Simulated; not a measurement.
Data:

Starting cell, SrZrO3 (cubic perovskite):

```
CELL_PARAMETERS angstrom
      8.19150     0.00000     0.00000
      4.09575     4.09575     0.00000
      4.09575     0.00000     4.09575
ATOMIC_POSITIONS crystal
  Sr 0.75000 0.50000 0.50000
  Sr 0.25000 0.50000 0.50000
  Zr 0.00000 0.00000 0.00000
  Zr 0.50000 0.00000 0.00000
  O  0.75000 0.50000 0.00000
  O  0.25000 0.50000 0.00000
  O  0.25000 0.00000 0.00000
  O  0.75000 0.00000 0.00000
  O  0.75000 0.00000 0.50000
  O  0.25000 0.00000 0.50000
```

The atoms are displaced by Q × the pattern below (from a DFPT mode at R = (0.5, 0.5, 0.5), largest move 1; Q in Å), at fixed cell. It is one choice among 3 degenerate patterns. (q is in reciprocal vectors of the primitive cell; the cell shown is doubled to hold the pattern.)

```csv
atom,x,y,z
Sr1,0.134,0.000,0.000
Sr2,-0.134,0.000,0.000
O5,0.000,0.000,1.000
O6,0.000,0.000,-1.000
O9,0.000,1.000,0.000
O10,0.000,-1.000,0.000
```

Atoms not listed stay in place.

The numbers are results of LDA (plane waves to 420 eV, PAW, scalar-relativistic), not measurements. k mesh 8×8×8 (Γ-centred), Fermi-Dirac smearing 0.05 eV. E stands for the smeared free energy. SrZrO3 is run without spin polarisation. SrZrO3 was relaxed with its symmetry unable to fall. This is a high-temperature form of SrZrO3. The zero of ΔE is the undisplaced structure.

The scan covers Q from -0.280 to 0.280 Å in 13 points.

Problem. Which space group does the distorted structure have?

Solution. I4/mmm (No. 139), lowered from Pm-3m.

Problem. Is this a single well or a double well?

Solution. A single well with its minimum at or next to zero displacement.

Problem. What is the energy change at Q = 0.280 Å?

Solution. 1293 meV/cell.

Problem. What harmonic wavenumber does the curvature at Q = 0 give?

Solution. 352 cm⁻¹.

(For displaced atoms, the force is minus the slope of the energy, and its curvature is a force constant, which sets phonon frequencies.)
